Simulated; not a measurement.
**Is this SnAs₂ stable against decomposition?**

The calculation used an electronic-structure code, DFT PBE, scalar-relativistic, plane waves, PAW. Settings: cutoff 420 eV, Γ-centred meshes spaced at most about 0.3 Å⁻¹, and about 0.25 Å⁻¹ or finer for metals (2π included), Gaussian smearing. No spin polarisation.

Formation energies are uncorrected and refer to the elements' standard structures at the same level. The references include grey tin.

All energies are static (0 K, no zero-point motion). In Sn4As3 R-3m an odd number of electrons in the primitive cell allows no gap without spin; a larger cell or a magnetic state could open one. The reference form of As is held partly by dispersion forces, which this level lacks.

The competitors are the elements and 4 reference phases of this chemical system (from databases or known types: Sn3As, Sn3As4, Sn4As3, SnAs), relaxed at the same level; other known phases may be missing.

The candidate was reached from: random cell.

```cif
data_structure
_symmetry_space_group_name_H-M 'P 1'
_symmetry_Int_Tables_number 1
_cell_length_a 4.1596
_cell_length_b 4.1596
_cell_length_c 4.1596
_cell_angle_alpha 78.291
_cell_angle_beta 78.291
_cell_angle_gamma 78.291
_cell_volume 68.02
loop_
_atom_site_label
_atom_site_type_symbol
_atom_site_fract_x
_atom_site_fract_y
_atom_site_fract_z
_atom_site_occupancy
Sn1 Sn 0.50000 0.50000 0.50000 1
As1 As 0.83835 0.83835 0.83835 1
As2 As 0.16165 0.16165 0.16165 1
```

The lowest competing mixture at this composition:

```
 phase     space group   source  share of atoms  ΔE_f (eV/atom)
    As               -  element          0.4167         -0.0010
Sn4As3  R-3m (No. 166)      COD          0.5833          -0.074
```

The lowest database cell of As (-0.0010) lies slightly below the reference, hence the non-zero entry.

Question: What are the hull's energy here, the candidate's formation energy and its margin?

Answer: The hull lies at -0.044 eV/atom, the weighted sum of the last column. The candidate has 0.167 eV/atom, which is 0.21 eV/atom above it. The candidate matches no cell in the subsets of the Crystallography Open Database and the Materials Project at hand. A phase this far over the hull is unlikely to be made.
